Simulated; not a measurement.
MoPt2 in space group Immm (No. 71; Mo on 2a, Pt on 4i) is relaxed with DFT-PBE with PAW potentials. What lattice parameters of the conventional cell result?

a = 2.778 Å, b = 3.975 Å, c = 8.361 Å.

Give the free coordinates with the occupied sites.

In one choice of origin and axes:

```csv
atom,site,symmetry,x,y,z
Mo,2a,mmm,0.0000,0.0000,0.0000
Pt,4i,mm2,0.0000,0.0000,0.3368
```

The workflow started from a Materials Project entry (that database holds measured and hypothetical structures alike); the Crystallography Open Database files this formula in space group No. 71, but the cells were not matched. Whether it is the stable phase at ambient conditions was not checked. Symmetry was held in the PBE relaxation; its stability against distortions is not shown here. No spin polarisation was allowed. Axis ratios of metals converge slowly with the k-mesh, so a and c are less sure than the volume. Scalar-relativistic: spin–orbit coupling is off unless named, which matters more the heavier the elements.

Potentials: the later of the program's two PAW sets.
